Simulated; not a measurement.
## How far is this In₂Bi from the hull?

All numbers below come from an electronic-structure code, DFT PBE, scalar-relativistic, plane waves, PAW. Settings: cutoff 420 eV, Γ-centred meshes spaced at most about 0.3 Å⁻¹, and about 0.25 Å⁻¹ or finer for metals (2π included), Gaussian smearing. No spin polarisation.

Formation energies are uncorrected and refer to the elements' standard structures at the same level.

Temperature and zero-point effects are left out. These runs have no spin–orbit coupling, which can matter for Bi.

The competitors are the elements and 5 reference phases of this chemical system (from databases or known types: In2Bi, In3Bi, In4Bi, In5Bi3, InBi), relaxed at the same level; other known phases may be missing.

The candidate was reached from: Li2Te type (Fm-3m).

Space group Fm-3m (No. 225). a = 7.538 Å, b = 7.538 Å, c = 7.538 Å, α = 90.00°, β = 90.00°, γ = 90.00°
| atom | site | symmetry | x | y | z |
| --- | --- | --- | --- | --- | --- |
| In | 8c | -43m | 0.2500 | 0.7500 | 0.7500 |
| Bi | 4a | m-3m | 0.0000 | 0.0000 | 0.0000 |

The lowest competing mixture at this composition:

| phase | space group | source | share of atoms | ΔE_f (eV/atom) |
| --- | --- | --- | --- | --- |
| In | - | element | 0.3333 | -0.0017 |
| InBi | P4/nmm (No. 129) | Materials Project | 0.6667 | -0.006 |

The lowest database cell of In (-0.0017) lies slightly below the reference, hence the non-zero entry.

**Question.** What are the hull's energy here, the candidate's formation energy and its margin?

**Answer.** The hull lies at -0.005 eV/atom, the weighted sum of the last column. The candidate has 0.071 eV/atom, which is 76 meV/atom above it. The candidate matches no cell in the subsets of the Crystallography Open Database and the Materials Project at hand. It is metastable at best. Shaken at random and relaxed again it fell by 24 meV/atom, so it probably isn't a firm minimum. 
